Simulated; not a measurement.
Given:

AlMo2C:
Space group P6₃/mmc (No. 194); a = b = 2.9965 Å, c = 13.3995 Å, α = β = 90.00°, γ = 120.00°

| atom | site | symmetry | x | y | z |
|---|---|---|---|---|---|
| Al | 2d | -6m2 | 0.6667 | 0.3333 | 0.2500 |
| Mo | 4f | 3m. | 0.3333 | 0.6667 | 0.0890 |
| C | 2a | -3m. | 0.0000 | 0.0000 | 0.0000 |

This is the PBEsol-relaxed structure.

Problem. All from DFT-PBEsol with PAW potentials, unless another level is named. Give the Young's modulus.

Solution. 313 GPa.

Problem. What about the highest zone-centre frequency?

Solution. 20.12 THz.

Space group P6_3/mmc. The start of the workflow was typed in or built on a structure type; neither database checked (COD, Materials Project) lists it. Whether it is the stable phase at ambient conditions was not checked. Symmetry was held in the PBEsol relaxation; whether a distortion lowers the energy is not shown. No spin polarisation was allowed. As this level gives no gap, phonon frequencies hold no LO–TO term and depend on the k-mesh and smearing (Fermi–Dirac, 0.1 eV here). On the denser mesh and wider smearing of the elastic run this cell carries a stress of 0.5 GPa.

Potentials: the earlier of the program's two PAW sets. The files were generated under PBE; for other functionals the program regenerates the frozen cores, and for LDA and PBEsol the local potential too.
